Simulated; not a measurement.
ScCuO2:
Space group R-3m, hexagonal axes (No. 166); a = 3.244 Å, b = 3.244 Å, c = 17.145 Å, α = 90.00°, β = 90.00°, γ = 120.00°

| atom | site | symmetry | x | y | z |
|---|---|---|---|---|---|
| Sc | 3b | -3m | 0.0000 | 0.0000 | 0.5000 |
| Cu | 3a | -3m | 0.0000 | 0.0000 | 0.0000 |
| O | 6c | 3m | 0.0000 | 0.0000 | 0.1073 |
(The calculation used a cell of 4 atoms; values per cell refer to that cell.)

Relaxed at zero pressure with PBE in a plane-wave PAW code.

**Question.** The volume is lowered by 6 % and shape and atoms relax at that volume. What pressure results, and how do the axes share the change?

**Answer.** 9.1 GPa; a -2.7 %, b -2.7 %, c -0.7 %; the energy rises by 21 meV/atom.

**Question.** The gap sampled on the k-mesh is 2.24 eV before. And after?

**Answer.** 2.20 eV.

**Question.** Give the new structure.

**Answer.** 
Space group R-3m, hexagonal axes (No. 166); a = b = 3.157 Å, c = 17.018 Å, α = β = 90.00°, γ = 120.00°

```json
[
 {"atom": "Sc", "site": "3b", "symmetry": "-3m", "x": "0.0000", "y": "0.0000", "z": "0.5000"},
 {"atom": "Cu", "site": "3a", "symmetry": "-3m", "x": "0.0000", "y": "0.0000", "z": "0.0000"},
 {"atom": "O", "site": "6c", "symmetry": "3m", "x": "0.0000", "y": "0.0000", "z": "0.1065"}
]
```

The phase is kept; no other phase was compared at this pressure.

The workflow started from a Materials Project entry (that database holds measured and hypothetical structures alike); the Crystallography Open Database files this formula in space group No. 166, but the cells were not matched. Its standing as an ambient phase is unchecked. Symmetry was held in the PBE relaxation; its stability against distortions is not shown here. The run is not spin-polarised. No Hubbard U is applied.

Potentials: the later of the program's two PAW sets.
